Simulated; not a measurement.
**SrMg: vacancy hop by nudged elastic band**

The input file (plane waves):

```yaml
crystal:
  lattice:
    - [7.934032, 0.0, 0.0]
    - [0.0, 7.934032, 0.0]
    - [0.0, 0.0, 7.934032]
  atoms:
    - { symbol: Sr, position: [0.25134396, 0.25475396, 0.25055569] }
    - { symbol: Mg, position: [0.00414733, 0.00500108, 0.00420489] }
    - { symbol: Sr, position: [0.25273437, 0.24995672, 0.75389076] }
    - { symbol: Mg, position: [7.212e-05, 0.00289801, 0.4971295] }
    - { symbol: Sr, position: [0.24799903, 0.75129679, 0.24705797] }
    - { symbol: Mg, position: [0.00256426, 0.49802733, 0.00181666] }
    - { symbol: Sr, position: [0.24799516, 0.75023138, 0.75144855] }
    - { symbol: Mg, position: [0.00017921, 0.50306504, 0.50014575] }
    - { symbol: Sr, position: [0.74621402, 0.24623756, 0.24919156] }
    - { symbol: Mg, position: [0.50064572, 0.00152979, -0.00160665] }
    - { symbol: Sr, position: [0.75379356, 0.25046573, 0.7494773] }
    - { symbol: Mg, position: [0.49789718, -0.00051157, 0.49834214] }
    - { symbol: Sr, position: [0.74482432, 0.75002433, 0.24800865] }
    - { symbol: Mg, position: [0.5018201, 0.49941729, 0.00258382] }
    - { symbol: Mg, position: [0.49795113, 0.49808689, 0.49653039] }
kpoints:
  mp_grid: { grid: [2, 2, 2] }
magnetization:
  spin_polarized: false
scf:
  occupations: { method: fermi_dirac, width: 0.1 }
hamiltonian:
  pseudopotentials: { kind: paw }
  xc: pbe
basis:
  ecutwfc: 420
neb:
  images: 5
  relax_end_points: true
  climbing: true
  f_tol: 0.1
  max_iterations: 40
  order_check: false
  final_atoms:
    - { symbol: Sr, position: [0.25134396, 0.25475396, 0.25055569] }
    - { symbol: Mg, position: [0.00414733, 0.00500108, 0.00420489] }
    - { symbol: Sr, position: [0.25273437, 0.24995672, 0.75389076] }
    - { symbol: Mg, position: [7.212e-05, 0.00289801, 0.4971295] }
    - { symbol: Sr, position: [0.24799903, 0.75129679, 0.24705797] }
    - { symbol: Mg, position: [0.00256426, 0.49802733, 0.00181666] }
    - { symbol: Sr, position: [0.24799516, 0.75023138, 0.75144855] }
    - { symbol: Mg, position: [0.00017921, 0.50306504, 0.50014575] }
    - { symbol: Sr, position: [0.74621402, 0.24623756, 0.24919156] }
    - { symbol: Mg, position: [0.50064572, 0.00152979, -0.00160665] }
    - { symbol: Sr, position: [0.75330376, 0.74790005, 0.75091172] }
    - { symbol: Mg, position: [0.49789718, -0.00051157, 0.49834214] }
    - { symbol: Sr, position: [0.74482432, 0.75002433, 0.24800865] }
    - { symbol: Mg, position: [0.5018201, 0.49941729, 0.00258382] }
    - { symbol: Mg, position: [0.49795113, 0.49808689, 0.49653039] }
```

Run with:

```bash
dft run input.yaml --threads 4 --pin off --max-ram 8192MiB --backend cpu --events-out ev --progress --plain --runs-dir out
```

Origin of the cell: a database entry, scaled a little.

The cell is 2×2×2 cells of SrMg with one Sr taken out; atom 11 (Sr) hops into the empty site, 3.95 Å away before the end points are relaxed. All atoms were shaken by about 0.02 Å first.

Output (shortened):

```
Warning: neb: disabling space-group detection — the band's intermediate images generally break the endpoint symmetry, so no spatial operation reduces the k-mesh or symmetrises the density, ex […]
Pseudopotentials: kind: paw
Pseudopotential: Sr, paw, valence charge 10, recommended cutoff 420 eV (normal), Sr.paw
Pseudopotential: Mg, paw, valence charge 10, recommended cutoff 420 eV (normal), Mg.paw
Functional definition: PBE
  exchange = pbe_x(kappa = kappa, mu = beta*pi^2/3)
  correlation = pbe_c(beta = beta)
parallel-image band execution: 4 concurrent image workers
NEB image 0
Crystal: 15 atoms, lattice volume = 499.438 Å³
Basis set: ecut = 420 eV, 9771 PW (Γ), exchange–correlation on 108×108×108 points (8 copies of the dense FFT grid, shifted against one another)
Bands: 90, of which v1, the nominal top of the filled ones, is band 75 counted from 1 (74 counted from 0)
[… 6 lines left out …]
Initial density: superposition of atomic densities (neutral atoms: chi_scale 0, normalization atom), corrected by the library's trained network
Functional: x = pbe(κ = 0.804, μ = 0.219515), c = pbe(β = 0.066725)
SCF iter   1: F=—  HF=-40198.263187 eV  Δρ=1.47e-3  dr2=3.75e-2  defer=1
SCF iter   2: F=—  HF=-40198.260248 eV  Δρ=9.73e-4  dr2=1.72e-2
SCF iter   3: F=—  HF=-40198.258562 eV  Δρ=3.82e-4  dr2=1.86e-3
[… 2 lines left out …]
SCF iter   6: F=—  HF=-40198.258275 eV  Δρ=4.49e-5  dr2=1.76e-5
SCF iter   7: F=—  HF=-40198.259268 eV  Δρ=1.04e-5  dr2=1.23e-6
SCF iter   8: F=-40198.259269 eV  HF=-40198.259269 eV  Δρ=3.05e-6  dr2=5.54e-8
NEB iter   1: max|band force component| = 2.136e0 eV/Å  barrier→ = 4.3594 eV  barrier← = 4.3598 eV  Δτ_max = 0.2000 Å  (62 SCF iters)
NEB iter   2: max|band force component| = 1.279e0 eV/Å  barrier→ = 2.3386 eV  barrier← = 2.3390 eV  Δτ_max = 0.2000 Å  (40 SCF iters)
NEB iter   3: max|band force component| = 7.371e-1 eV/Å  barrier→ = 1.1207 eV  barrier← = 1.1211 eV  Δτ_max = 0.2000 Å  (44 SCF iters)
NEB iter   4: max|band force component| = 3.623e-1 eV/Å  barrier→ = 0.5154 eV  barrier← = 0.5158 eV  CI = image 3  Δτ_max = 0.2000 Å  (40 SCF iters)
NEB iter   5: max|band force component| = 1.032e-1 eV/Å  barrier→ = 0.2557 eV  barrier← = 0.2561 eV  CI = image 3  Δτ_max = 0.0465 Å  (35 SCF iters)
NEB iter   6: max|band force component| = 2.297e-2 eV/Å  barrier→ = 0.2447 eV  barrier← = 0.2451 eV  CI = image 3  Δτ_max = 0.0000 Å  (30 SCF iters)
--- NEB band (7 images, 6 band iterations, 251 SCF iterations, 54 more in tests of the images' electronic states and relaxations of end points) ---
  forward barrier  = 0.244673 eV
  backward barrier = 0.245064 eV
  lagrangian_above_aufbau_ev (what the smearing adds, to first order; not taken off the barriers): saddle image -0.317116 eV, end points -0.370282 and -0.370700 eV
  climbing image's point = of an order that was not read
  energies are F+E_penalty+E_count in eV, relative to image 0
  image     s (Å)  Δ vs image 0  max|band force component| (eV/Å)
      0    0.0000      0.000000                                 —
      1    0.9947      0.024522                          6.109e-3
      2    1.9893      0.094848                          2.297e-2
  *   3    2.9839      0.244673                          1.531e-2
      4    3.9826      0.093758                          2.178e-2
      5    4.9814      0.024127                          6.834e-3
      6    5.9804     -0.000391                                 —
```

The converged band:

```tsv
image	path over all atoms (Å)	ΔF (eV)	Sr x	y	z (Å)
0	0.00	0.000	5.95	1.99	5.95
1	0.99	0.025	5.95	2.41	5.95
2	1.99	0.095	5.95	3.01	5.95
3	2.98	0.245	5.95	3.97	5.95
4	3.98	0.094	5.95	4.94	5.95
5	4.98	0.024	5.95	5.54	5.95
6	5.98	0.000	5.95	5.96	5.95
```

Relaxed start, forces in eV/Å:

```xyz
15
Lattice="7.934 0.000 0.000 0.000 7.934 0.000 0.000 0.000 7.934" Properties=species:S:1:pos:R:3:forces:R:3 pbc="T T T" image=0
Sr    1.978    1.991    1.978    0.007    0.001    0.011
Mg   -0.232   -0.234   -0.233    0.003    0.005   -0.005
Sr    1.983    1.988    5.957   -0.008   -0.006   -0.008
Mg   -0.226   -0.220    4.196    0.004    0.009    0.006
Sr    1.984    5.963    1.984   -0.007   -0.009   -0.004
Mg   -0.225    4.209   -0.227    0.002   -0.005   -0.010
Sr    1.996    5.956    5.945   -0.008    0.007    0.004
Mg   -0.219    4.193    4.194    0.005    0.002    0.001
Sr    5.954    1.990    1.977    0.004   -0.009    0.010
Mg    4.195   -0.220   -0.217    0.002    0.001   -0.004
Sr    5.948    1.992    5.954    0.013    0.007    0.001
Mg    4.193   -0.202    4.183   -0.010   -0.010   -0.002
Sr    5.954    5.953    1.993   -0.011    0.006   -0.011
Mg    4.188    4.194   -0.217    0.005    0.006    0.005
Mg    4.184    4.183    4.178   -0.001   -0.005    0.006
```

Highest image (3), forces in eV/Å:

```xyz
15
Lattice="7.934 0.000 0.000 0.000 7.934 0.000 0.000 0.000 7.934" Properties=species:S:1:pos:R:3:forces:R:3 pbc="T T T" image=3
Sr    1.975    1.640    1.974   -0.005   -0.009   -0.006
Mg   -0.427   -0.041   -0.427   -0.014   -0.012   -0.015
Sr    1.965    1.987    5.960   -0.004    0.011    0.002
Mg   -0.428    0.007    4.393   -0.012    0.000    0.015
Sr    1.992    6.304    1.993    0.007    0.010    0.006
Mg    0.372    3.998    0.372   -0.010    0.008   -0.010
Sr    2.001    5.957    5.941    0.003   -0.012   -0.002
Mg    0.372    3.971    3.595   -0.010    0.000    0.010
Sr    5.959    1.987    1.964    0.002    0.011   -0.004
Mg    4.394    0.004   -0.429    0.014   -0.001   -0.010
Sr    5.951    3.973    5.951   -0.001    0.001   -0.001
Mg    4.395    0.049    4.395    0.012    0.013    0.010
Sr    5.941    5.957    2.002   -0.002   -0.012    0.004
Mg    3.595    3.973    0.372    0.010    0.000   -0.010
Mg    3.595    3.946    3.595    0.010   -0.008    0.010
```

Relaxed end, forces in eV/Å:

```xyz
15
Lattice="7.934 0.000 0.000 0.000 7.934 0.000 0.000 0.000 7.934" Properties=species:S:1:pos:R:3:forces:R:3 pbc="T T T" image=6
Sr    1.983    1.988    1.984    0.000    0.000    0.000
Mg   -0.224    0.228   -0.223    0.000    0.000    0.000
Sr    1.983    1.988    5.950    0.001   -0.001    0.002
Mg   -0.224    0.228    4.191    0.000    0.000   -0.001
Sr    1.983    5.955    1.983    0.001   -0.001    0.001
Mg   -0.224    3.748   -0.224    0.000    0.001    0.000
Sr    1.983    5.955    5.950    0.001    0.000   -0.001
Mg   -0.224    3.747    4.191   -0.002    0.002   -0.001
Sr    5.950    1.988    1.983    0.001   -0.001    0.001
Mg    4.191    0.228   -0.224   -0.002    0.000    0.000
Sr    5.950    5.955    5.951    0.001   -0.001    0.000
Mg    4.191    0.229    4.191   -0.001   -0.001    0.000
Sr    5.950    5.955    1.984    0.000    0.000    0.000
Mg    4.191    3.747   -0.224   -0.001    0.001    0.000
Mg    4.191    3.747    4.192   -0.001    0.001    0.000
```

Barrier of this path: 0.24 eV forwards, 0.25 eV backwards, after 6 band iterations.

Caveats: the k mesh is coarse if the cell is a metal; a small cell with a neutral vacancy and no spin, whose shape can make like sites unlike; the cell is held at a rescaled volume, and strain moves barriers; the hop was drawn among near neighbours and need not be the easiest path; few images and a loose tolerance, and neither the top nor the ends were tested for their order.

It ran for 4.7 min on 4 threads of Arm Neoverse V1, on a shared host, peak memory 2.3 GiB, from the program's own first density.
